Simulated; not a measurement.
Pressure against volume: TaRh3

```cif
data_structure
_symmetry_space_group_name_H-M 'Pm-3m'
_symmetry_Int_Tables_number 221
_cell_length_a 3.8600
_cell_length_b 3.8600
_cell_length_c 3.8600
_cell_angle_alpha 90.000
_cell_angle_beta 90.000
_cell_angle_gamma 90.000
_cell_volume 57.51
loop_
_atom_site_label
_atom_site_type_symbol
_atom_site_symmetry_multiplicity
_atom_site_Wyckoff_symbol
_atom_site_fract_x
_atom_site_fract_y
_atom_site_fract_z
_atom_site_occupancy
Ta1 Ta 1 a 0.00000 0.00000 0.00000 1
Rh1 Rh 3 c 0.00000 0.50000 0.50000 1
```

The runs use the primitive cell with vectors (3.860, 0.000, 0.000), (0.000, 3.860, 0.000), (0.000, 0.000, 3.860) Å, to which the k mesh refers.

The cell comes from COD entry 1537859, which wasn't checked; take it as a given geometry.

Spin–orbit coupling is left out, though it moves levels of the heavy atoms by tenths of an eV or more.

Levels of theory: DFT, PBEsol, all-electron LAPW, scalar-relativistic; DFT, PBEsol, PAW with the program's default frozen-core files, scalar-relativistic.

For LAPW: a Γ-centred 9×9×9 k mesh, Fermi–Dirac smearing of 0.08 eV, basis error target 1 meV/atom, no spin polarisation. PAW takes a cutoff of 420 eV at this cell (files made with PBE, cores remade for this functional). The runs share mesh, smearing and spin set-up. Plane-wave (PAW) pressures include the program's estimate of the Pulay term.

The cell above is scaled evenly, with fractional coordinates and shape held.

```tsv
V/V(cell)	V (Å³/atom)	P, LAPW (GPa)	P, PAW (GPa)	free energy over the lowest listed, PAW (meV/atom)
0.9400	13.515	17.05	16.93	35.7
0.9600	13.803	9.62	9.49	12.2
0.9800	14.091	3.00	2.87	1.2
0.9900	14.234	-0.03	-0.17	0.0
1.0000	14.378	-2.89	-3.03	1.4
1.0100	14.522	-5.59	-5.72	5.4
1.0200	14.666	-8.13	-8.27	11.7
1.0400	14.953	-12.79	-12.93	30.8
1.0600	15.241	-16.94	-17.07	57.8
```

(1) What do Birch–Murnaghan fits to the pressures give?

Answers

(1) LAPW: V0 = 14.23 Å³/atom, B0 = 291 GPa, B0′ = 4.8; PAW: V0 = 14.23 Å³/atom, B0 = 292 GPa, B0′ = 4.8.

Time and hardware: 18 timed runs behind this (inputs of 4 atoms) took 3.2 to 64 s of wall time each (median 28 s), on one thread of Intel Xeon 6975P-C (Granite Rapids) or Intel Xeon Platinum 8488C (Sapphire Rapids). Launch command: `dft run input.yaml --threads 1 --pin off --max-ram 4096MiB --backend cpu --events-out ev --progress --plain --runs-dir out`. The hosts were shared with other jobs. The program was a development build.
